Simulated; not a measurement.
PbS (rock salt, Fm-3m) under volume change, the unnamed program at the PBE level (PAW), scaled uniformly.

| V (Å³/atom) | E − E(relaxed) (meV/atom) | P (GPa) | gap on the k-mesh (eV) |
|---|---|---|---|
| 24.677 | 42.8 | 6.11 | 0.13 |
| 25.490 | 18.0 | 3.74 | 0.27 |
| 26.304 | 4.3 | 1.72 | 0.39 |
| 27.118 | 0.0 | 0.00 | 0.49 |
| 27.931 | 3.8 | -1.46 | 0.58 |
| 28.745 | 14.5 | -2.71 | 0.67 |
| 29.558 | 31.0 | -3.77 | 0.74 |

Task: What does a third-order Birch–Murnaghan fit give for V₀, B₀ and B′?

Result: V₀ = 27.12 Å³/atom, B₀ = 52.8 GPa, B′ = 4.3.

Task: How does the gap respond to pressure near equilibrium?

Result: dE_g/d ln V ≈ 3.3 eV, so dE_g/dP = −(dE_g/d ln V)/B₀ ≈ -62 meV/GPa (for the gap sampled on this mesh).

The cell was relaxed with PBE under the symmetry of its start; of distortions, only those at the zone centre were tested. Spin–orbit coupling is left out wherever it is not named.

Potentials: the later of the program's two PAW sets.
